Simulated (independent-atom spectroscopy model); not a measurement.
## X-ray reflectivity of AlAs / Si

Calculated: specular X-ray reflectivity by Parratt recursion with Névot-Croce roughness and Henke factors; no beam divergence or background; θ is the grazing angle of incidence, not 2θ. Photon energy 10000 eV; layers from the top.

| layer | density (g/cm³) | thickness (nm) | roughness of its top (nm) |
| --- | --- | --- | --- |
| AlAs | 3.2 | 5.48 | 0.72 |
| Si | 2.33 | substrate | 0.36 |

```
θ (°)  log₁₀ R
  0.1    -0.01
 0.15    -0.02
  0.2    -0.72
 0.25    -1.29
  0.3    -1.67
 0.35    -1.99
  0.4    -2.28
 0.45    -2.58
  0.5    -2.87
 0.55    -3.17
  0.6    -3.46
 0.65    -3.73
  0.7    -3.93
 0.75    -4.04
  0.8    -4.11
 0.85    -4.18
  0.9    -4.25
 0.95    -4.36
    1    -4.49
 1.05    -4.66
  1.1    -4.87
 1.15    -5.13
  1.2    -5.44
 1.25    -5.80
  1.3    -6.16
 1.35    -6.30
  1.4    -6.22
 1.45    -6.12
  1.5    -6.08
 1.55    -6.10
  1.6    -6.17
 1.65    -6.29
  1.7    -6.46
 1.75    -6.69
  1.8    -6.98
 1.85    -7.38
  1.9    -7.90
 1.95    -8.31
    2    -8.07
 2.05    -7.81
  2.1    -7.68
 2.15    -7.63
  2.2    -7.65
 2.25    -7.71
  2.3    -7.81
 2.35    -7.94
  2.4    -8.09
 2.45    -8.24
  2.5    -8.38
 2.55    -8.50
  2.6    -8.58
 2.65    -8.63
  2.7    -8.68
 2.75    -8.72
  2.8    -8.78
 2.85    -8.85
  2.9    -8.93
```

The reflectivity stays below one half from 0.2° on. Away from its ends the grid shows 2 minima deeper than 0.02 in log₁₀ R, and log₁₀ R is -8.9 at 2.9°.
